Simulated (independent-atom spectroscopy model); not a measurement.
**Photoelectron survey of GdCo₃B₂**

Material: GdCo₃B₂, density 8.826 g/cm³ (from a cell in the Crystallography Open Database). Peak areas are calculated for a homogeneous solid (computed cross sections, dipole angular factors, TPP-2M paths, tabulated binding energies of the elements, no chemical shifts). The TPP-2M gap parameter is set to 0, which shortens the paths if the solid is an insulator. Listed are full shells bound by more than 14 eV, with kinetic energy above 150 eV and area above 1 % of the strongest (a doublet is listed only if both partners pass the cuts on binding and kinetic energy, and then whole if its stronger partner passes 1 %); Auger lines and the 2s levels of N, O and F are left out, and shallow levels are bands in real solids.

Conditions: photon energy 1253.6 eV, 60° between source and analyser.

```tsv
binding energy (eV)	assignment	relative intensity
20.0	Gd 5p	3.9
36.0	Gd 5s	1.3
58.9	Co 3p3/2	19.5
59.9	Co 3p1/2	10.0
101.0	Co 3s	11.4
142.6	Gd 4d	46.4
188.0	B 1s	5.0
271.0	Gd 4p3/2	14.8
286.0	Gd 4p1/2	6.4
378.6	Gd 4s	5.4
778.1	Co 2p3/2	100.0
793.2	Co 2p1/2	50.4
925.1	Co 2s	27.5
```

Q: How do the shares of the listed intensity compare with the atomic fractions?

A: Co: 72.5 % of the intensity, 50.0 % of the atoms; Gd: 25.9 % of the intensity, 16.7 % of the atoms; B: 1.7 % of the intensity, 33.3 % of the atoms. Subshell cross sections and mean free paths differ from peak to peak.
